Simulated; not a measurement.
The relaxed structure here is a generated cell of Mg: the first start was made by placing the elements on the sites of a structure type, and the end was not matched to a known phase here, so it may be hypothetical. Known forms of Mg include space group No. 194.

One stationary structure of Mg. Level of theory: r2SCAN (plane waves to 500 eV, PAW, scalar-relativistic).

```
CELL_PARAMETERS angstrom
      3.07071     0.00000     0.00000
     -1.53535     2.65931     0.00000
      0.00000     0.00000     3.05639
ATOMIC_POSITIONS crystal
  Mg 0.00000 0.00000 0.00000
```

**Question.** Determine the symmetry and give the standard cell with its independent sites.

**Answer.** Space group P6/mmm (No. 191); a = 3.0707 Å, b = 3.0707 Å, c = 3.0564 Å, α = 90.00°, β = 90.00°, γ = 120.00°

```json
[
 {"atom": "Mg", "site": "1a", "symmetry": "6/mmm", "x": "0.0000", "y": "0.0000", "z": "0.0000"}
]
```

This is the AFLOW prototype A_hP1_191_a (A_f, as in Sn).

**Question.** Give the shortest distances between elements (the closest pairs, up to four, under 3.6 Å).

**Answer.** Mg–Mg 3.06 Å.

| Item | Result |
|---|---|
| Volume per atom | 24.96 Å³ |
| Density | 1.62 g/cm³ |
| Band gap | zero (metallic) |
| Density of states at the Fermi level | about 0.38 states/eV/atom (0.05 eV Fermi–Dirac broadening, 17×17×15 k-mesh) |

No spin polarisation in the result.

The run could not lose the symmetry of its start: the end is stationary, and may be a saddle point rather than a minimum.

It was reached from a disturbed copy of a Pm-3m (No. 221) cell (simple cubic type), against which it lies -0.19 eV/atom.
